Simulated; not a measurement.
# Is this Y₃AlN₄ stable against decomposition?

All numbers below come from DFT PBE, scalar-relativistic, plane waves, PAW. All cells share a 420 eV cutoff and Γ-centred k meshes spaced at most about 0.3 Å⁻¹ (2π included). No spin polarisation.

The zero of energy is the elements' standard structures at the same level (N₂ as a molecule); no fitted shifts are applied.

All energies are static (0 K, no zero-point motion).

The competitors are the elements and 8 reference phases of this chemical system (from databases or known types: AlN, Y2Al, Y3Al2, YAl, YAl2, YAl2N3, YAl3, YN), relaxed at the same level; other known phases may be missing.

The candidate was reached from: Y and Al ordered on rock salt sites.

Space group I4/mmm (No. 139). a = 4.817 Å, b = 4.817 Å, c = 9.306 Å, α = 90.00°, β = 90.00°, γ = 90.00°
| atom | site | symmetry | x | y | z |
| --- | --- | --- | --- | --- | --- |
| Y | 4d | -4m2 | 0.0000 | 0.5000 | 0.2500 |
| Y | 2b | 4/mmm | 0.5000 | 0.5000 | 0.0000 |
| Al | 2a | 4/mmm | 0.0000 | 0.0000 | 0.0000 |
| N | 4c | mmm. | 0.0000 | 0.5000 | 0.0000 |
| N | 4e | 4mm | 0.0000 | 0.0000 | 0.2288 |

Problem. Into what would it decompose?

Solution. Its formation energy is -1.330 eV/atom. The lowest competing mixture at this composition is this:

| phase | space group | source | share of atoms | ΔE_f (eV/atom) |
| --- | --- | --- | --- | --- |
| AlN | P6_3mc (No. 186) | COD | 0.2500 | -1.368 |
| YN | Fm-3m (No. 225) | textbook type | 0.7500 | -1.699 |

The mixture lies at -1.616 eV/atom, and the candidate lies 0.29 eV/atom above it. The candidate matches no cell in the subsets of the Crystallography Open Database and the Materials Project at hand. The margin is far too high for a likely synthesis. Shaken at random and relaxed again it fell by 63 meV/atom, so it probably isn't a firm minimum.
